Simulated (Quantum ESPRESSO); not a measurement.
```xyz
6
Lattice="5.5013 0.0000 0.0000 0.0000 5.4001 0.0000 0.0000 0.0000 14.2000" Properties=species:S:1:pos:R:3 pbc="T T T"
S      4.8841     2.1319     0.6344
S      2.1334     0.5682     0.6344
S      0.6172     3.2682    -0.6344
S      3.3679     4.8320    -0.6344
Pd     0.0000     0.0000     0.0000
Pd     2.7506     2.7001     0.0000
```

The layer was cut from Materials Project entry mp-13682 and relaxed with PBEsol in a cell 14.2 Å high, with the Coulomb interaction truncated along z.

Question: What does PBEsol (Quantum ESPRESSO, PseudoDojo norm-conserving, 82 Ry, scalar-relativistic) give for the electronic structure near the Fermi level?

Answer: The PBEsol gap is indirect, 1.28 eV, from Γ to S; the smallest direct gap is 1.69 eV. Another valence extremum on the path lies within 0.02 eV, too close to call. The valence-band maximum lies 5.58 eV below the vacuum level. Spin-orbit splittings are left out.

This is a model layer cut from the bulk structure; whether it is stable on its own was not checked.
